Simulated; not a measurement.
In DFT-PBE with PAW potentials, HfO₂ in the tetragonal phase (P4_2/nmc; Hf on 2a, O on 4d) relaxes to a = 3.605 Å, c = 5.265 Å. Its formation energy from the elements is -3.39 eV/atom, with no fitted shifts.

The Kohn–Sham gap is 4.67 eV (indirect). The valence maximum lies at Z and the conduction minimum at Γ. Gap from PBE with spin–orbit coupling: 4.67 eV. The electron mass is 0.88, 0.88, 1.0 mₑ (principal values).

The bulk modulus is 165 GPa.

This is a known high-temperature phase of the composition, computed here at zero pressure and temperature. The PBE relaxation kept the symmetry of its start; whether a distortion lowers the energy is not shown. No spin polarisation was allowed. The references are the lowest solids computed at this level, not always the standard phases (solids in place of the gases). Scalar-relativistic: spin–orbit coupling is off unless named, which matters more the heavier the elements.

Potentials: the earlier of the program's two PAW sets.
